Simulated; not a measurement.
An input:

Input:
```yaml
crystal:
  lattice:
    - [0.0, 2.9780760984, 2.9780760984]
    - [2.9780760984, 0.0, 2.9780760984]
    - [2.9780760984, 2.9780760984, 0.0]
  atoms:
    - { symbol: Cs, position: [0.0, 0.0, 0.0] }
    - { symbol: F, position: [0.5, 0.5, 0.5] }
kpoints:
  mp_grid: { grid: [6, 6, 6] }
hamiltonian:
  xc: hse06
  pseudopotentials: { kind: paw }
scf:
  n_extra_bands: 6
  occupations: { method: fixed }
output:
  eigenvalues: true
  eigenstates:
    e_range: [-9.0, 16.1]
    kpoints:
      - [0.0, 0.5, 0.5]  # VBM
      - [0.0, 0.0, 0.0]  # CBM
      - [0.0, 0.0, 0.0]  # GAMMA
      - [0.5, 0.0, 0.5]  # X
      - [0.5, 0.5, 0.5]  # L
      - [0.5, 0.25, 0.75]  # W
      - [0.375, 0.375, 0.75]  # K
      - [0.625, 0.25, 0.625]  # U
```

### Question
How many symmetry operations and irreducible k-points will the run report?

### Answer
48 operations, 16 of 216 k-points.

### Question
With a cutoff of 420 eV, how many plane waves at Γ?

### Answer
1037.

It took very roughly 80 core-seconds on shared server cores.

The points marked VBM and CBM come from a semilocal run.

Space group Fm-3m (rock salt). The PBEsol relaxation kept the symmetry of its start; of distortions, only those at the zone centre were tested. Spin–orbit coupling is left out wherever it is not named.

Potentials: the later of the program's two PAW sets.

The program is a plane-wave DFT code.
